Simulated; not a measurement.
Sc2C:
Space group R-3m, hexagonal axes (No. 166); a = b = 3.299 Å, c = 16.473 Å, α = β = 90.00°, γ = 120.00°

```json
[
 {"atom": "Sc", "site": "6c", "symmetry": "3m", "x": "0.0000", "y": "0.0000", "z": "0.2591"},
 {"atom": "C", "site": "3a", "symmetry": "-3m", "x": "0.0000", "y": "0.0000", "z": "0.0000"}
]
```
(The calculation used a cell of 3 atoms; values per cell refer to that cell.)

Relaxed at zero pressure with PBEsol in a plane-wave PAW code.

**Question.** The volume is lowered by 3 % and shape and atoms relax at that volume. What pressure results, and how do the axes share the change?

**Answer.** 2.6 GPa; a -0.8 %, b -0.8 %, c -1.5 %; the energy rises by 4 meV/atom.

**Question.** Give the new structure.

**Answer.** 
Space group R-3m, hexagonal axes (No. 166); a = b = 3.273 Å, c = 16.232 Å, α = β = 90.00°, γ = 120.00°

| atom | site | symmetry | x | y | z |
|---|---|---|---|---|---|
| Sc | 6c | 3m | 0.0000 | 0.0000 | 0.2581 |
| C | 3a | -3m | 0.0000 | 0.0000 | 0.0000 |

The phase is kept; no other phase was compared at this pressure.

The start of the workflow was typed in or built on a structure type; neither database checked (COD, Materials Project) lists it. Its standing as an ambient phase is unchecked. The cell was relaxed with PBEsol under the symmetry of its start; whether a distortion lowers the energy is not shown. No spin polarisation was allowed.

Potentials: the earlier of the program's two PAW sets. The files were generated under PBE; for other functionals the program regenerates the frozen cores, and for LDA and PBEsol the local potential too.
